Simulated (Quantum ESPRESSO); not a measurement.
Simulation results for SiPO3F3 (made-up cell, one site empty), MgGa3O5F (made-up cell)

Calculation on a made-up crystal cell, not a measurement, run twice, once with a planted mistake found by running each candidate: periodic Kohn-Sham density functional theory in plane waves with PseudoDojo standard norm-conserving scalar-relativistic pseudopotentials, each functional with its own files (v0.5 for PBE, v0.4.1 for LDA and PBEsol), no spin polarisation, no spin-orbit coupling, atoms not relaxed, stress positive in tension, energies less a fixed whole-eV offset for each atom's element; levels are Kohn-Sham levels at fractions of this cell's reciprocal vectors, counted from the reference band (half the neutral cell's valence electrons, rounded up) at Gamma; error bars cover cutoff and k-mesh only, not smearing or the files; each bar is the largest change over components, and at least 0.002 eV, 0.002 eV per angstrom or 0.02 GPa; a charged cell sits in a uniform background, with energy and stress on this program's zero of potential; no dispersion term; energies are for the whole cell, and the offsets were chosen from early runs and are not element reference energies; a distance is the largest change of any value in units of its error bar (the energy's for the smearing term), a scale change is of lengths, and a coarse mesh keeps the half-step shift. Program: Quantum ESPRESSO 7.5.

Common to all entries: intended functional pbe; intended cutoff 1143 eV; intended fermi dirac smearing 0.025 eV; intended scf tolerance 1e-07 eV; intended electrons removed 0; healthy smearing term minus ts 0 eV; faulty smearing term minus ts 0 eV; candidate k points along each vector 1; structure shown as intended, without the mistake.

(1) SiPO3F3 (made-up cell, one site empty)

Intended structure:
```
cell vectors (Å)
   5.1680    -0.0506    -0.0633
  -2.6278     4.3849    -0.0142
  -0.0695    -0.0581     5.6200
atoms (fractions of the cell vectors)
P   0.00143  0.47053  0.33672
Si  0.53168  0.52580  0.00294
O   0.41492  0.26800  0.79950
F   0.74310  0.15704  0.45273
O   0.85233  0.58304  0.12662
O   0.26344  0.42212  0.22051
F   0.13865  0.73240  0.55058
F   0.58019  0.86663  0.87620
```

* lattice type: quartz
* empty site: 1
* healthy free energy less offsets: 21.437 eV
* healthy scf iterations: 15
* healthy pressure: -13.4 GPa
* healthy stress xx: 12.08 GPa
* healthy stress yy: 13.42 GPa
* healthy stress zz: 14.7 GPa
* healthy stress yz: -2.26 GPa
* healthy stress xz: -1.02 GPa
* healthy stress xy: -3.02 GPa
* healthy reference band: 24
* faulty free energy less offsets: 19.784 eV
* faulty scf iterations: 12
* faulty pressure: -14.69 GPa
* faulty stress xx: 13.23 GPa
* faulty stress yy: 15.19 GPa
* faulty stress zz: 15.64 GPa
* faulty stress yz: -0.6 GPa
* faulty stress xz: -2.1 GPa
* faulty stress xy: -2.96 GPa
* faulty reference band: 24
* candidate cutoff: 626 eV
* candidate smearing: 0.52 eV
* candidate functional: pbesol
* candidate scf tolerance: 0.2 eV
* candidate electrons removed: -1
* candidate scale change: 0.77 percent
* candidate first exchanged site: 4
* candidate second exchanged site: 8
* intended k mesh: 5 x 5 x 4, shifted by half a step
* fault kind: atoms exchanged
* other mistakes compared: 7
* distance from healthy: 2935 error bars
* distance from nearest other mistake: 2886 error bars
* healthy error bar energy: 0.002279 eV
* healthy error bar stress: 0.02 GPa
* healthy error bar force: 0.002 eV/Å
* healthy error bar next band up: 0.002 eV

Atoms:
```tsv
atoms element	atom site	atom energy offset (eV)
P	2	-189
Si	3	-115
O	4	-452
F	5	-677
O	6	-452
O	7	-452
F	8	-677
F	9	-677
```

Healthy forces:
```tsv
site	x (eV/Å)	y (eV/Å)	z (eV/Å)
2	0.432	1.033	-1.213
3	-2.251	-0.074	-4.881
4	-0.5	1.564	1.51
5	1.239	2.551	-1.425
6	3.048	-0.58	3.795
7	-3.598	0.662	2.215
8	-0.08	-2.59	-2.533
9	1.71	-2.566	2.532
```

Healthy levels:
```tsv
level k point	next band up (eV)
Gamma	1.015
(1/2,1/2,1/2)	1.887
(0.15,0,0)	1.243
(0,0.15,0)	1.176
(0,0,0.15)	1.145
```

Faulty forces:
```tsv
site	x (eV/Å)	y (eV/Å)	z (eV/Å)
2	0.239	5.073	4.657
3	-2.064	2.148	-0.678
4	-0.374	0.914	0.845
5	0.95	1.178	-2.044
6	0.259	-1.279	0.507
7	-1.005	0.074	-0.77
8	-0.057	-4.572	-4.762
9	2.052	-3.535	2.244
```

Faulty levels:
```tsv
level k point	next band up (eV)
Gamma	2.77
(1/2,1/2,1/2)	4.446
(0.15,0,0)	3.017
(0,0.15,0)	2.951
(0,0,0.15)	2.895
```

Candidate mistake: coarse kmesh, low cutoff, wide smearing, wrong functional, loose scf, wrong charge, cell scaled, atoms exchanged

(2) MgGa3O5F (made-up cell)

Intended structure:
```
cell vectors (Å)
   2.4947     1.4403     4.4799
  -2.4947     1.4403     4.4799
   0.0000    -2.8806     4.4799
atoms (fractions of the cell vectors)
Mg  0.34512  0.35249  0.36040
Ga  0.14442  0.14755  0.15570
Ga  0.64697  0.65651  0.63264
Ga  0.84914  0.85231  0.85736
O   0.56211  0.95010  0.24406
O   0.24690  0.55391  0.95046
O   0.94017  0.25612  0.55156
O   0.43220  0.06226  0.75872
O   0.73528  0.44026  0.07382
F   0.05749  0.74238  0.44947
```

- lattice type: corundum
- healthy free energy less offsets: 7.578 eV
- healthy scf iterations: 13
- healthy pressure: 11.69 GPa
- healthy stress xx: -8.14 GPa
- healthy stress yy: -13.61 GPa
- healthy stress zz: -13.32 GPa
- healthy stress yz: -1.43 GPa
- healthy stress xz: 2.13 GPa
- healthy stress xy: -1.54 GPa
- healthy reference band: 43
- faulty free energy less offsets: 7.923 eV
- faulty scf iterations: 3
- faulty pressure: 6.3 GPa
- faulty stress xx: -2.41 GPa
- faulty stress yy: -8.29 GPa
- faulty stress zz: -8.2 GPa
- faulty stress yz: -1.62 GPa
- faulty stress xz: 3.98 GPa
- faulty stress xy: -1.61 GPa
- faulty reference band: 43
- candidate cutoff: 684 eV
- candidate smearing: 0.87 eV
- candidate functional: lda
- candidate scf tolerance: 1 eV
- candidate electrons removed: 1
- candidate scale change: 1.12 percent
- candidate first exchanged site: 1
- candidate second exchanged site: 2
- intended k mesh: 5 x 5 x 5, shifted by half a step
- fault kind: ?

Atoms:
```tsv
atoms element	atom site	atom energy offset (eV)
Mg	1	-1617
Ga	2	-2080
Ga	3	-2080
Ga	4	-2080
O	5	-452
O	6	-452
O	7	-452
O	8	-452
O	9	-452
F	10	-677
```

Healthy forces:
```tsv
site	x (eV/Å)	y (eV/Å)	z (eV/Å)
1	0.894	0.214	-0.582
2	-1.363	2.162	0.571
3	-0.858	-2.756	-1.396
4	-0.692	-1.468	1.375
5	0.251	-0.604	-0.295
6	-0.847	0.967	-0.537
7	0.471	-0.601	-0.552
8	1.484	-0.52	0.325
9	0.835	2.238	0.83
10	-0.175	0.367	0.261
```

Healthy levels:
```tsv
level k point	next band up (eV)
Gamma	2.687
(1/2,1/2,1/2)	5.186
(0.15,0,0)	3.237
(0,0.15,0)	3.26
(0,0,0.15)	3.246
```

Faulty forces:
```tsv
site	x (eV/Å)	y (eV/Å)	z (eV/Å)
1	0.084	-0.017	-0.14
2	-0.138	-1.038	-1.431
3	-0.445	-0.99	0.296
4	0.541	0.822	-0.321
5	-0.009	-0.413	-0.089
6	-0.777	0.747	-0.271
7	0.223	-0.583	-0.239
8	0.962	-0.496	0.431
9	0.649	1.855	0.868
10	-1.091	0.113	0.897
```

Faulty levels:
```tsv
level k point	next band up (eV)
Gamma	2.16
(1/2,1/2,1/2)	4.607
(0.15,0,0)	2.69
(0,0.15,0)	2.721
(0,0,0.15)	2.712
```

Candidate mistake: coarse kmesh, low cutoff, wide smearing, wrong functional, loose scf, wrong charge, cell scaled, atoms exchanged

(3) MgGa3O5F (made-up cell)

Structure as in entry 2.

* lattice type: corundum
* healthy free energy less offsets: 7.578 eV
* healthy scf iterations: 13
* healthy pressure: 11.69 GPa
* healthy stress xx: -8.14 GPa
* healthy stress yy: -13.61 GPa
* healthy stress zz: -13.32 GPa
* healthy stress yz: -1.43 GPa
* healthy stress xz: 2.13 GPa
* healthy stress xy: -1.54 GPa
* healthy reference band: 43
* faulty free energy less offsets: 7.41 eV
* faulty scf iterations: 13
* faulty pressure: 4.8 GPa
* faulty stress xx: -1.22 GPa
* faulty stress yy: -6.41 GPa
* faulty stress zz: -6.76 GPa
* faulty stress yz: -1.53 GPa
* faulty stress xz: 2.08 GPa
* faulty stress xy: -1.41 GPa
* faulty reference band: 43
* candidate cutoff: 684 eV
* candidate smearing: 0.87 eV
* candidate functional: lda
* candidate scf tolerance: 1 eV
* candidate electrons removed: 1
* candidate scale change: 1.12 percent
* candidate first exchanged site: 1
* candidate second exchanged site: 2
* intended k mesh: 5 x 5 x 5, shifted by half a step
* fault kind: ?

Atoms:
```tsv
atoms element	atom site	atom energy offset (eV)
Mg	1	-1617
Ga	2	-2080
Ga	3	-2080
Ga	4	-2080
O	5	-452
O	6	-452
O	7	-452
O	8	-452
O	9	-452
F	10	-677
```

Healthy forces:
```tsv
site	x (eV/Å)	y (eV/Å)	z (eV/Å)
1	0.894	0.214	-0.582
2	-1.363	2.162	0.571
3	-0.858	-2.756	-1.396
4	-0.692	-1.468	1.375
5	0.251	-0.604	-0.295
6	-0.847	0.967	-0.537
7	0.471	-0.601	-0.552
8	1.484	-0.52	0.325
9	0.835	2.238	0.83
10	-0.175	0.367	0.261
```

Healthy levels:
```tsv
level k point	next band up (eV)
Gamma	2.687
(1/2,1/2,1/2)	5.186
(0.15,0,0)	3.237
(0,0.15,0)	3.26
(0,0,0.15)	3.246
```

Faulty forces:
```tsv
site	x (eV/Å)	y (eV/Å)	z (eV/Å)
1	0.884	0.222	-0.553
2	-1.343	2.143	0.599
3	-0.84	-2.608	-1.396
4	-0.686	-1.481	1.345
5	0.285	-0.601	-0.305
6	-0.833	0.901	-0.572
7	0.461	-0.542	-0.56
8	1.463	-0.55	0.363
9	0.82	2.183	0.833
10	-0.21	0.333	0.247
```

Faulty levels:
```tsv
level k point	next band up (eV)
Gamma	2.391
(1/2,1/2,1/2)	4.859
(0.15,0,0)	2.949
(0,0.15,0)	2.971
(0,0,0.15)	2.96
```

Candidate mistake: coarse kmesh, low cutoff, wide smearing, wrong functional, loose scf, wrong charge, cell scaled, atoms exchanged

Q: What fault kind does the calculation give for MgGa3O5F (made-up cell) (entry 2)?
A: loose scf

Q: Estimate the fault kind of MgGa3O5F (made-up cell) (entry 3).
A: cell scaled

Further results for MgGa3O5F (made-up cell) (entry 2):

* other mistakes compared: 7
* distance from healthy: 1500 error bars
* distance from nearest other mistake: 1095 error bars
* healthy error bar energy: 0.003575 eV
* healthy error bar stress: 0.02676 GPa
* healthy error bar force: 0.002133 eV/Å
* healthy error bar next band up: 0.002 eV

Further results for MgGa3O5F (made-up cell) (entry 3):

- other mistakes compared: 7
- distance from healthy: 268.9 error bars
- distance from nearest other mistake: 331.4 error bars
- healthy error bar energy: 0.003575 eV
- healthy error bar stress: 0.02676 GPa
- healthy error bar force: 0.002133 eV/Å
- healthy error bar next band up: 0.002 eV
